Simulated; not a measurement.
Formation energy from PBE minus that from PBEsol (eV/atom), each on its own relaxed cell (plane waves, PAW; no spin–orbit coupling, no Hubbard U), over 13 phases of the class «sulfides, selenides and tellurides»: what sign and size do you expect?

Mean 0.01 eV/atom, median 0.03 eV/atom, mean absolute 0.04 eV/atom; eight in ten lie between -0.04 and 0.05 eV/atom, and 62 % are above zero.

Some cases that may be named, with their rank among the 13 from the lowest: BeSe, wurtzite 0.01 eV/atom (rank 6); TePt, CsCl type 0.03 eV/atom (rank 7); BeS, wurtzite 0.03 eV/atom (rank 8); BeTe, rock salt 0.06 eV/atom (rank 12); TeMo, CsCl type 0.10 eV/atom (rank 13).

The phases are those computed here (of each formula those with measured values and the lowest of the computed ones at some level, which need not be the ground state: BeS, BeSe and BeTe crystallise as zinc blende), not a balanced benchmark, and neither functional is the truth. Pairs that end in unlike spin orders or unlike minima (c/a over 6 % apart, 30 % for weakly bound crystals), magnets with 4f shells, solids of gases and phases set aside for tests are left out.

Typed or built starts, not in the databases checked: BeSe, wurtzite; TePt, CsCl type; BeS, wurtzite; BeTe, rock salt; TeMo, CsCl type. Unstable at this level: BeTe, rock salt with PBEsol. All cells were relaxed under the symmetry of their starts (and spin orders); stability against distortions was not tested throughout. Named crystals with no word on spin ran without spin polarisation. Scalar-relativistic: spin–orbit coupling is off unless named, which matters more the heavier the elements.

Potentials: the earlier of the program's two PAW sets. The files were generated under PBE; for other functionals the program regenerates the frozen cores, and for LDA and PBEsol the local potential too.

The program is a plane-wave DFT code.

Formation energies count from the lowest solids of the elements computed at the same level, not from gases.
